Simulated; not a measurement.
YP:
```yaml
crystal:
  lattice:
    - [0.00000, 2.83514, 2.83514]
    - [2.83514, 0.00000, 2.83514]
    - [2.83514, 2.83514, 0.00000]
  atoms:
    - { symbol: Y, position: [0.00000, 0.00000, 0.00000] }
    - { symbol: P, position: [0.50000, 0.50000, 0.50000] }
```

Relaxed with PBE. Special points in fractions of this cell's reciprocal vectors: Γ (0.000, 0.000, 0.000); X (0.500, 0.000, 0.500); U (0.625, 0.250, 0.625); K (0.375, 0.375, 0.750); L (0.500, 0.500, 0.500); W (0.500, 0.250, 0.750).

Task: List the band energies nearest the Fermi level at these points for DFT-PBE with spin–orbit coupling with PAW potentials.

Result: In eV from the Fermi level; about four levels below and three above (degenerate sets whole), none deeper than 8.9 eV; points with the same levels are listed once.

```tsv
k	below	above
Γ	–	0.39 0.39 0.50 0.50 0.50 0.50
X	-0.56 -0.56 -0.36 -0.36	3.39 3.39 4.62 4.62
U	-2.41 -2.41 -1.34 -1.34	1.52 1.52 4.48 4.48
L	-1.94 -1.94 -1.93 -1.93	4.04 4.04 4.25 4.25 4.25 4.25
W	-2.19 -2.19 -2.16 -2.16	2.99 2.99 3.01 3.01
```

Space group Fm-3m (rock salt). The workflow started from a Materials Project entry (that database holds measured and hypothetical structures alike); the Crystallography Open Database files this formula in space group No. 225, but the cells were not matched. Whether it is the stable phase at ambient conditions was not checked. The cell was relaxed with PBE under the symmetry of its start; of distortions, only those at the zone centre were tested. The run is not spin-polarised.

Potentials: the later of the program's two PAW sets.
